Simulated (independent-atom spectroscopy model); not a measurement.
Microprobe k-ratios of Yb₃PrS₆

Material: Yb₃PrS₆, density 5.527 g/cm³ (from a DFT-relaxed cell). Simulated microprobe data: single-scattering Monte Carlo (8000 tracks, Dirac elastic cross sections, Joy-Luo stopping), k-ratios against notional pure-element standards, absorption on the way out, no fluorescence or Coster-Kronig feeding. H to Be give no line.

Input settings:

```yaml
task: "epma"
elements: ["Yb", "Pr", "S"]
counts: [3, 1, 6]
density: 5.527   # g/cm^3
beam_energy: 20.0   # keV
take_off_angle: 40   # deg
```

Beam 20 keV at normal incidence, take-off angle 40°.

| line | mass share (%) | k-ratio | k / mass fraction | escaping fraction | mean depth (nm) |
| --- | --- | --- | --- | --- | --- |
| Yb Lα | 60.9 | 0.544 | 0.89 | 0.93 | 390 |
| Pr Lα | 16.5 | 0.150 | 0.91 | 0.86 | 440 |
| S Kα | 22.6 | 0.143 | 0.63 | 0.47 | 510 |

Run: 0.97 s of CPU time on 1 thread of Intel(R) Xeon(R) Processor @ 2.60GHz (shared host), peak memory 0.87 GiB. The time includes the standards where they had not yet been cached.
